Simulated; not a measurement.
InGaN2 in space group P3m1 (No. 156; In on 1a, Ga on 1c, N on 1c, N on 1a) under volume change, PBEsol (plane waves, PAW), shape and atoms relaxed at each volume.

```csv
V (Å³/atom),E − E(relaxed) (meV/atom),P (GPa),gap on the k-mesh (eV)
12.186,___,___,___
12.587,25.9,10.93,0.51
12.989,___,___,___
13.391,0.0,0.00,0.31
13.793,5.5,-4.26,0.21
14.194,20.8,-7.88,0.10
14.596,44.5,-10.93,0.00
```

Question: Some entries are withheld; supply them.

Answer: 
- 12.989, E − E(relaxed) (meV/atom): 6.1
- 12.989, P (GPa): 5.02
- 12.989, gap on the k-mesh (eV): 0.41
- 12.186, E − E(relaxed) (meV/atom): 61.8
- 12.186, P (GPa): 17.88
- 12.186, gap on the k-mesh (eV): 0.60

Question: What does a third-order Birch–Murnaghan fit give for V₀, B₀ and B′?

Answer: V₀ = 13.39 Å³/atom, B₀ = 154 GPa, B′ = 4.4.

The first step of the workflow began from a Materials Project structure, measured or hypothetical; the Crystallography Open Database copy checked does not list it. With In and Ga taken as one species the cell has the higher symmetry P6_3mc, so it may be an ordered model of a mixed-site phase. Its standing as an ambient phase is unchecked. The cell was relaxed with PBEsol under the symmetry of its start; of distortions, only those at the zone centre were tested. Scalar-relativistic: spin–orbit coupling is off unless named, which matters more the heavier the elements.

Potentials: the later of the program's two PAW sets.
